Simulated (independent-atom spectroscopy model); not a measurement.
LaFe₅H₇: electron backscattering and penetration

Material: LaFe₅H₇, density 6.229 g/cm³ (from a DFT-relaxed cell). Monte Carlo simulation with 6000 electron tracks, free-atom Dirac elastic cross sections and the Joy-Luo stopping power; no straggling, secondaries or channelling.

Input settings:

```yaml
task: "sem"
elements: ["La", "Fe", "H"]
counts: [1, 5, 7]
density: 6.229   # g/cm^3
beam_energy: [5, 7, 30]   # keV
tilt: 60   # deg
```

Beam tilt 60° from the normal.

```tsv
beam (keV)	backscatter coefficient	mean exit energy / beam energy	depth holding 99 % of tracks (nm)	median deposition depth (nm)	radius holding 90 % of exits (nm)
5	0.49	0.76	140	34	85
7	0.51	0.77	230	59	150
30	0.52	0.79	2600	690	1500
```

Run: 1.2 s of CPU time on 1 thread of Intel(R) Xeon(R) Processor @ 2.60GHz (shared host), peak memory 0.87 GiB.
